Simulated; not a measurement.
With r²SCAN in a plane-wave PAW code, TaGeO3 in the tetragonal phase (P4mm; Ta on 1b, Ge on 1a, O on 2c, O on 1b) relaxes to a = 4.076 Å, c = 3.934 Å. O on 1b has 2 nearest neighbours from 1.91 Å (linear). Against the elements it lies at -1.90 eV/atom, with no fitted shifts.

Electronic character: metallic (no gap).

Bader charges are Ta +2.78, Ge +1.11, O -1.31 to -1.27 e.

The start of the workflow was typed in or built on a structure type; neither database checked (COD, Materials Project) lists it. Its standing as an ambient phase is unchecked. The r²SCAN relaxation kept the symmetry of its start; its stability against distortions is not shown here. The run is not spin-polarised. With an odd number of electrons in the cell and no spin polarisation, the count alone makes it a metal. The references are the lowest solids computed at this level, not always the standard phases (solids in place of the gases). Spin–orbit coupling is left out wherever it is not named.

Potentials: the earlier of the program's two PAW sets. The files were generated under PBE; for other functionals the program regenerates the frozen cores, and for LDA and PBEsol the local potential too.
